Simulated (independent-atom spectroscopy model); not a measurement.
# X-ray reflectivity of Au / La₂O₃ / Zr / In₂O₃ / GaAs

Calculated: specular X-ray reflectivity by Parratt recursion with Névot-Croce roughness and Henke factors; no beam divergence or background; θ is the grazing angle of incidence, not 2θ. Photon energy 8047.8 eV; layers from the top.

```
layer  density (g/cm³)  thickness (nm)  roughness of its top (nm)
   Au            16.91            13.9                        0.9
La₂O₃             5.88            18.6                       0.43
   Zr             6.13            7.48                       0.27
In₂O₃             6.34            3.26                       0.61
 GaAs             5.32       substrate                       0.71
```

```
θ (°)  log₁₀ R
 0.07    -0.01
 0.09    -0.02
 0.11    -0.02
 0.13    -0.03
 0.15    -0.03
 0.17    -0.03
 0.19    -0.04
 0.21    -0.04
 0.23    -0.05
 0.25    -0.05
 0.27    -0.06
 0.29    -0.07
 0.31    -0.07
 0.33    -0.08
 0.35    -0.09
 0.37    -0.10
 0.39    -0.11
 0.41    -0.13
 0.43    -0.15
 0.45    -0.17
 0.47    -0.20
 0.49    -0.25
 0.51    -0.32
 0.53    -0.42
 0.55    -0.59
 0.57    -0.86
 0.59    -1.23
 0.61    -1.50
 0.63    -1.49
 0.65    -1.35
 0.67    -1.26
 0.69    -1.25
 0.71    -1.34
 0.73    -1.51
 0.75    -1.70
 0.77    -1.92
 0.79    -2.24
 0.81    -2.80
 0.83    -3.08
 0.85    -2.54
```

The reflectivity stays below one half from 0.51° on. Away from its ends the grid shows 2 minima deeper than 0.02 in log₁₀ R, and log₁₀ R is -2.5 at 0.85°.
